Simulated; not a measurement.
Input:

Input:
```yaml
crystal:
  lattice:
    - [0.0, 2.5435439521, 2.5435439521]
    - [2.5435439521, 0.0, 2.5435439521]
    - [2.5435439521, 2.5435439521, 0.0]
  atoms:
    - { symbol: Ga, position: [0.0, 0.0, 0.0] }
    - { symbol: P, position: [0.5, 0.5, 0.5] }
kpoints:
  mp_grid: { grid: [14, 14, 14] }
  band_path:
    path:
      - [[0.0, 0.0, 0.0], [0.5, 0.0, 0.5], [0.625, 0.25, 0.625]]  # Γ-X-U
      - [[0.375, 0.375, 0.75], [0.0, 0.0, 0.0], [0.5, 0.5, 0.5], [0.5, 0.25, 0.75], [0.5, 0.0, 0.5]]  # K-Γ-L-W-X
    npoints: 18
basis: { xc_grid: 2 }
hamiltonian:
  xc: pbesol
  pseudopotentials: { kind: paw }
scf:
  n_extra_bands: 8
  convergence: { dr2_threshold: 0.0000000001 }
  occupations: { method: gaussian, width: 0.05 }
checkpoint: { write: metal.run }
output:
  forces: true
  stress: true
  eigenvalues: true
  cutoff_correction: 700 eV
  dos:
    e_range: [-15.0, 12.0]
    de: 0.05
    nscf_kmesh: { grid: [21, 21, 21] }
    projected: { site_lists: { cell: [Ga, P] } }
```

Output (shortened):

```
Pseudopotential: Ga, paw, valence charge 13
Pseudopotential: P, paw, valence charge 5
Functional definition: PBEsol
Crystal: 2 atoms, lattice volume = 32.912 Å³
Basis set: ecut = 420 eV, 645 PW (Γ), exchange–correlation on 50×50×50 points (8 copies of the dense FFT grid, shifted against one another)
Bands: 17, of which v1, the nominal top of the filled ones, is band 9 counted from 1 (8 counted from 0)
Symmetry: 48 space group operations
Space group: Fm-3m (ITA 225), of the structure as read, at distance tolerance 3.2e-5 Å
k-points: 104 of 2744
SCF iter   1: F=—  HF=-4483.378050 eV  |F-HF|=—  |Δ(HF+E_count)|=         —  Δρ=5.33e-3  dr2=1.13e-2  ethr=1.77e-3  ⟨swp⟩=6.0  Hψ=10860  notcnv=0  defer=18
preconditioner: auto → none
SCF iter   2: F=—  HF=-4483.374751 eV  |F-HF|=—  |Δ(HF+E_count)|=   3.30e-3  Δρ=3.42e-3  dr2=3.74e-3  ethr=6.26e-5  ⟨swp⟩=1.4  Hψ=2699  notcnv=0  defer=149
SCF iter   3: F=—  HF=-4483.374770 eV  |F-HF|=—  |Δ(HF+E_count)|=   1.88e-5  Δρ=2.61e-3  dr2=1.43e-3  ethr=2.08e-5  ⟨swp⟩=2.0  Hψ=2979  notcnv=0  defer=149
SCF iter   4: F=—  HF=-4483.373737 eV  |F-HF|=—  |Δ(HF+E_count)|=   1.03e-3  Δρ=8.58e-4  dr2=1.00e-4  ethr=7.97e-6  ⟨swp⟩=2.1  Hψ=2441  notcnv=0  defer=149
SCF iter   5: F=—  HF=-4483.373681 eV  |F-HF|=—  |Δ(HF+E_count)|=   5.61e-5  Δρ=1.91e-4  dr2=7.85e-6  ethr=5.58e-7  ⟨swp⟩=2.0  Hψ=2382  notcnv=0  defer=154
SCF iter   6: F=—  HF=-4483.373677 eV  |F-HF|=—  |Δ(HF+E_count)|=   3.94e-6  Δρ=6.10e-5  dr2=6.80e-7  ethr=4.36e-8  ⟨swp⟩=2.0  Hψ=2047  notcnv=0  defer=154
SCF iter   7: F=—  HF=-4483.373678 eV  |F-HF|=—  |Δ(HF+E_count)|=   1.03e-6  Δρ=1.20e-5  dr2=2.50e-8  ethr=3.78e-9  ⟨swp⟩=2.0  Hψ=2097  notcnv=0  defer=154
SCF iter   8: F=—  HF=-4483.373678 eV  |F-HF|=—  |Δ(HF+E_count)|=   1.24e-8  Δρ=1.76e-6  dr2=4.93e-10  ethr=1.39e-10  ⟨swp⟩=2.1  Hψ=2347  notcnv=0  defer=154
SCF iter   9: F=-4483.373678 eV  HF=-4483.373678 eV  |F-HF|=9.09e-13  |Δ(HF+E_count)|=  2.57e-10  Δρ=6.70e-8  dr2=1.01e-12  ethr=1.00e-12  ⟨swp⟩=9.5  Hψ=9172  notcnv=0
SCF 1 converged in 9 iterations: F = -4483.373678 eV  dr2 = 1.01e-12
NSCF: frozen V_eff on 110 k-points
NSCF: frozen V_eff on 286 k-points
SCF converged after 9 iterations
Free energy (F): -4483.373678 eV
Harris-Foulkes:  -4483.373678 eV  (|F-HF|=9.09e-13)
Internal energy: -4483.372543 eV  (E = F + TS)
E sigma→0 (E₀):  -4483.373111 eV
Entropy (-TS):   -0.001134 eV (-0.567 meV/atom)
Estimated correction to a cutoff of 700 eV: -0.002098 eV
Fermi energy:    9.836290 eV
--- Per-component energies (eV) ---
  E_band       = -12.987483
  E_kinetic    = 186.267234
  E_local      = -1954.442070  (includes V_loc(G=0)·N_el)
  E_nonlocal   = 460.209378
  E_hartree    = 916.777410
  E_xc         = -129.929055
  E_vxc        = -119.364726  (∫ρ·V_xc dr)
  E_paw        = -2503.794591  (= ΣΔE_a)
  E_vpaw       = -419.212073  (= ΣTr[D̂ρ^β])
  E_aug_tail   = -0.000105  (compensation charges beyond the density's cutoff)
  E_ewald      = -1459.369818
  E_core_change = 0.909074  (= ΣΔE_core)
  E_smearing   = -0.001134  (= −TS)
  E_closure    = 0.000000  (closes the sum)
  Σ components = -4483.373678   (vs F -4483.373678, Δ=0.00e0)
  [band-id]    e_kinetic+e_local+e_nonlocal+2·e_hartree+e_vxc+e_vpaw+e_augmentation_tail = -12.987542   (vs E_band -12.987483, Δ=-5.98e-5)
--- Forces (eV/Å), atoms counted from 1 ---
  atom   1  Ga     0.00000000     0.00000000     0.00000000
  atom   2  P      0.00000000     0.00000000     0.00000000
  max |Σ_I F_I| component: 0.0 eV/Å
--- Stress (GPa, compression-positive) ---
       -0.000227       0.000000       0.000000
        0.000000      -0.000227       0.000000
        0.000000       0.000000      -0.000227
  P = ⅓ Tr σ = -0.0002 GPa (-0.002 kbar)
--- Band table (eV; the first three rows and the last of 104) ---
  k-point 0: bands = ["-4.9133", "-4.9133", "-4.8873", "-4.8873", "-4.8873", "-3.7645", "9.8045", "9.8045", "9.8045", "11.6387", "16.7803", "16.7803", "16.7803", "18.6241", "18.6241", "18.6241", "19.7411"]
  k-point 1: bands = ["-4.9149", "-4.9149", "-4.8876", "-4.8852", "-4.8852", "-3.6847", "8.9856", "9.7951", "9.7951", "12.2594", "16.5436", "16.8355", "16.8355", "17.7489", "17.7489", "18.5592", "20.8759"]
  k-point 2: bands = ["-4.9201", "-4.9201", "-4.8892", "-4.8784", "-4.8784", "-3.4458", "7.5713", "9.7771", "9.7771", "13.0087", "16.1693", "16.1693", "16.2223", "17.6464", "17.6464", "18.3961", "22.5739"]
  k-point 103: bands = ["-5.0910", "-4.9159", "-4.8867", "-4.8606", "-4.8105", "0.6243", "3.9875", "4.5857", "5.2589", "12.0288", "14.9674", "16.3214", "18.1901", "22.1303", "22.9232", "24.7297", "26.0387"]
```

Cost: very roughly 12 core-seconds on shared cores.

The start of the workflow was typed in or built on a structure type; neither database checked (COD, Materials Project) lists it. It is not the phase usual at ambient conditions (space group No. 216). Symmetry was held in the PBEsol relaxation; of distortions, only those at the zone centre were tested. Scalar-relativistic: spin–orbit coupling is off unless named, which matters more the heavier the elements.

Potentials: the later of the program's two PAW sets.

The program is a plane-wave DFT code.
